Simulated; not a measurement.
# How far is this Ge2Mo from the hull?

Theory: DFT PBE, scalar-relativistic, plane waves, PAW. All cells share a 420 eV cutoff and Γ-centred k meshes spaced at most about 0.3 Å⁻¹ (about 0.25 or finer for metals, 2π included). No spin polarisation.

The zero of energy is the elements' standard structures at the same level; no fitted shifts are applied.

Temperature and zero-point effects are left out.

The competitors are the elements and 3 reference phases of this chemical system (from databases or known types: Ge2Mo, Ge3Mo5, GeMo3), relaxed at the same level; other known phases may be missing.

The candidate was reached from: random cell.

```cif
data_structure
_symmetry_space_group_name_H-M 'P4/nmm:1'
_symmetry_Int_Tables_number 129
_cell_length_a 4.4260
_cell_length_b 4.4260
_cell_length_c 5.4752
_cell_angle_alpha 90.000
_cell_angle_beta 90.000
_cell_angle_gamma 90.000
_cell_volume 107.25
loop_
_atom_site_label
_atom_site_type_symbol
_atom_site_symmetry_multiplicity
_atom_site_Wyckoff_symbol
_atom_site_fract_x
_atom_site_fract_y
_atom_site_fract_z
_atom_site_occupancy
Ge1 Ge 4 f 0.50000 0.50000 0.72936 1
Mo1 Mo 2 c 0.50000 0.00000 0.97620 1
```

**Question.** Is it stable, and against what?

**Answer.** Not the lowest form: another structure of the same formula lies lower. Its formation energy is 0.067 eV/atom. The lowest competing phase at this composition is this:

| phase | space group | source | share of atoms | ΔE_f (eV/atom) |
| --- | --- | --- | --- | --- |
| Ge2Mo | Pnma (No. 62) | COD | 1.0000 | -0.162 |

The candidate lies 0.23 eV/atom above this phase. The candidate matches no cell in the subsets of the Crystallography Open Database and the Materials Project at hand. The margin is far too high for a likely synthesis. It holds Ge–Ge pairs (shortest 2.51 Å).
